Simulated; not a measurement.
**Calculated with an electronic-structure code: RbRuCl3, settings compared**

input.yaml:

```yaml
crystal:
  lattice:
    - [7.091321, 0.0, 0.0]
    - [-3.545661, 6.141268, 0.0]
    - [0.0, 0.0, 6.021761]
  atoms:
    - { symbol: Rb, position: [0.3333, 0.6667, 0.75] }
    - { symbol: Rb, position: [0.6666, 0.3333, 0.25] }
    - { symbol: Cl, position: [0.1566, 0.8434, 0.25] }
    - { symbol: Cl, position: [0.3132, 0.1566, 0.75] }
    - { symbol: Cl, position: [0.1566, 0.3132, 0.25] }
    - { symbol: Cl, position: [0.8434, 0.1566, 0.75] }
    - { symbol: Cl, position: [0.6868, 0.8434, 0.25] }
    - { symbol: Cl, position: [0.8434, 0.6868, 0.75] }
    - { symbol: Ru, position: [0.0, 0.0, 0.0] }
    - { symbol: Ru, position: [0.0, 0.0, 0.5] }
  symmetry: { tolerance: 0.0003 }
kpoints:
  mp_grid: { grid: [3, 3, 3], shift: [0, 0, 0] }
magnetization:
  spin_polarized: false
scf:
  occupations: { method: gaussian, width: 0.2489 }
hamiltonian:
  pseudopotentials: { kind: paw }
  xc: pbe
basis:
  ecutwfc: 420
output:
  forces: true
  stress: true
  eigenvalues: true
```

Launch command:

```bash
dft run input.yaml --threads 1 --pin off --max-ram 2560MiB --backend cpu --events-out ev --progress --plain --runs-dir out
```

Origin of the cell: a known structure type with other elements, at an estimated volume, so it need not be a known compound.

Output of this run (shortened):

```
SCF iter   1: F=—  HF=-24778.634546 eV  Δρ=3.01e-3  dr2=5.19e-3
SCF iter   2: F=—  HF=-24778.640975 eV  Δρ=7.76e-4  dr2=1.16e-3
SCF iter   3: F=—  HF=-24778.640792 eV  Δρ=5.47e-4  dr2=4.50e-4
SCF iter   4: F=—  HF=-24778.640670 eV  Δρ=1.59e-4  dr2=4.04e-5
SCF iter   5: F=—  HF=-24778.640871 eV  Δρ=5.42e-5  dr2=6.33e-6
SCF iter   6: F=—  HF=-24778.640869 eV  Δρ=1.23e-5  dr2=3.59e-7
SCF iter   7: F=-24778.640869 eV  HF=-24778.640869 eV  Δρ=2.58e-6  dr2=1.64e-8
SCF 1 converged in 7 iterations: F = -24778.640869 eV  dr2 = 1.64e-8
SCF converged after 7 iterations
Free energy (F): -24778.640869 eV
Harris-Foulkes:  -24778.640869 eV  (|F-HF|=1.10e-8)
Internal energy: -24778.483749 eV  (E = F + TS)
E sigma→0 (E₀):  -24778.562309 eV
Entropy (-TS):   -0.157121 eV (-15.712 meV/atom)
Fermi energy:    7.075289 eV
--- Per-component energies (eV) ---
  E_band       = -822.828431
  E_kinetic    = 2383.083549
  E_local      = -9223.910180  (includes V_loc(G=0)·N_el)
  E_nonlocal   = 1211.971070
  E_hartree    = 3395.258175
  E_xc         = -1282.607147
  E_vxc        = -1481.157414  (∫ρ·V_xc dr)
  E_paw        = -16116.852533  (= ΣΔE_a)
  E_vpaw       = -503.327242  (= ΣTr[D̂ρ^β])
  E_aug_tail   = 0.000219  (compensation charges beyond the density's cutoff)
  E_ewald      = -5145.426901
  E_smearing   = -0.157121  (= −TS)
  Σ components = -24778.640869   (vs F -24778.640869, Δ=0.00e0)
--- Forces (eV/Å), atoms counted from 1 ---
  atom   1  Rb     0.000000     0.000000     0.000000
  atom   2  Rb    -0.000000     0.000000     0.000000
  atom   3  Cl    -0.133763     0.077228     0.000000
[… 2 lines left out …]
  atom   6  Cl     0.133763    -0.077228     0.000000
  atom   7  Cl     0.133763     0.077228     0.000000
  atom   8  Cl    -0.000000     0.154456     0.000000
  atom   9  Ru     0.000000    -0.000000    -0.000000
  atom  10  Ru     0.000000     0.000000    -0.000000
  max |Σ_I F_I| component: 5.55e-17 eV/Å
--- Stress (GPa, compression-positive) ---
       -0.534012       0.000000       0.000000
        0.000000      -0.534012       0.000000
        0.000000       0.000000      -0.564046
  P = ⅓ Tr σ = -0.5440 GPa (-5.440 kbar)
```

The same input was run again with these changes:

1. `scf.occupations.method` gaussian → cold; `scf.occupations.width` 0.2489 → 0.01; `accuracy` default → low
2. `hamiltonian.xc` pbe → rpbe
3. `total_charge` default → 1; `scf.occupations.width` 0.2489 → 0.001
4. `hamiltonian.hubbard` default → { sites: [{ species: Cl, l: f, u_eff: 4.0 }] }; `scf.max_iter` default → 50

| run | end | SCF iterations | P (GPa) | max force component (eV/Å) | moment (μB) | ΔE(σ→0) (meV/atom) |
| --- | --- | --- | --- | --- | --- | --- |
| base | converged | 7 | -0.54 | 0.154 | – | 0 |
| 1 | converged | 8 | -0.52 | 0.301 | – | 3.85 |
| 2 | converged | 7 | 1.63 | 0.004 | – | – |
| 3 | converged | 10 | – | 0.572 | – | – |
| 4 | input refused | 0 | – | – | – | – |

Energies are compared only where functional, datasets, charge and starting cell are the same.

Not properties of the system: run 1 (too coarse or loose: `accuracy` = low).

Caveats of the base run: no moments, though an odd count or open d shells may carry them; the k mesh is coarse if the cell is a metal; wide smearing.

Run 2: forces of this functional can be a tenth off on datasets made under PBE.
Run 3: charged cell with a uniform background, whose pressure depends on convention.

Time of the base run: 4.8 s on 1 thread of Arm Neoverse V2, with other jobs on the host, peak memory 0.48 GiB, from the program's own first density.
